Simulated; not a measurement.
Is this NaHgH2 stable against decomposition?

Method: DFT PBE, scalar-relativistic, plane waves, PAW. All cells share a 420 eV cutoff and Γ-centred k meshes spaced at most about 0.3 Å⁻¹ (about 0.25 or finer for metals, 2π included). No spin polarisation.

Energies over the elements count from the elements' standard structures at the same level (H₂ as a molecule), with no fitted energy shifts. The references include crystalline Hg.

All energies are static (0 K, no zero-point motion). These runs have no spin–orbit coupling, which can matter for Hg. With hydrogen, zero-point motion can shift formation energies by some tens of meV/atom.

The competitors are the elements and 7 reference phases of this chemical system (from databases or known types: Na3Hg, Na3Hg2, Na8Hg3, NaH, NaHg, NaHg2, NaHg3), relaxed at the same level; other known phases may be missing.

The candidate was reached from: ordered mixture on the cation sites of caesium chloride.

```
CELL_PARAMETERS angstrom
3.70385 0.00000 0.00000
0.00000 3.70385 0.00000
0.00000 0.00000 6.14172
ATOMIC_POSITIONS crystal
Na 0.00000 0.00000 0.50000
Hg 0.00000 0.00000 0.00000
H 0.50000 0.50000 0.43695
H 0.50000 0.50000 0.56305
```

Task: Is it stable, and against what?

Result: Not stable. Its formation energy is 0.131 eV/atom. The lowest competing mixture at this composition is this:

```csv
phase,space group,source,share of atoms,ΔE_f (eV/atom)
H₂ gas,-,element,0.3750,0.000
NaH,Fm-3m (No. 225),COD,0.2500,-0.196
NaHg2,P6/mmm (No. 191),COD,0.3750,-0.253
```

The mixture lies at -0.144 eV/atom, and the candidate lies 0.28 eV/atom above it. The candidate matches no cell in the subsets of the Crystallography Open Database and the Materials Project at hand. Such a cell could exist only far from equilibrium. It holds H–H pairs as short as in free H₂ molecules (shortest 0.77 Å).
